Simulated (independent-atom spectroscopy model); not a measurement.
Peak areas are calculated for a homogeneous solid (computed cross sections, dipole angular factors, TPP-2M paths, tabulated binding energies of the elements, no chemical shifts). The TPP-2M gap parameter is set to 0, which shortens the paths if the solid is an insulator. At this photon energy non-dipole terms are ignored and TPP-2M is extrapolated. Listed are full shells bound by more than 14 eV, with kinetic energy above 150 eV and area above 1 % of the strongest (a doublet is listed only if both partners pass the cuts on binding and kinetic energy, and then whole if its stronger partner passes 1 %); Auger lines and the 2s levels of N, O and F are left out, and shallow levels are bands in real solids. Conditions: photon energy 2984.3 eV, 54.7° between source and analyser; density 5.711 g/cm³.

Problem. Every element of the compound shows at least one peak. Which elements are present, and in what ratio?

| binding energy (eV) | relative intensity |
| --- | --- |
| 32.1 | 12.4 |
| 33.3 | 8.8 |
| 95.6 | 34.3 |
| 153.2 | 11.5 |
| 528.2 | 82.6 |
| 532.0 | 37.2 |
| 537.5 | 58.0 |
| 766.4 | 100.0 |
| 812.7 | 51.7 |
| 940.0 | 40.3 |

In this model the signal per atom, relative to the largest, is 1.00 for the peak at 766.4, 0.172 for the peak at 532.0.

Solution. Sb₆O₁₃. Assignments: 32.1 Sb 4d5/2, 33.3 Sb 4d3/2, 95.6 Sb 4p, 153.2 Sb 4s, 528.2 Sb 3d5/2, 532.0 O 1s, 537.5 Sb 3d3/2, 766.4 Sb 3p3/2, 812.7 Sb 3p1/2, 940.0 Sb 3s. Intensity over signal per atom gives Sb 100.0/1.00 ≈ 100, O 37.2/0.172 ≈ 220, in the ratio 6 : 13.
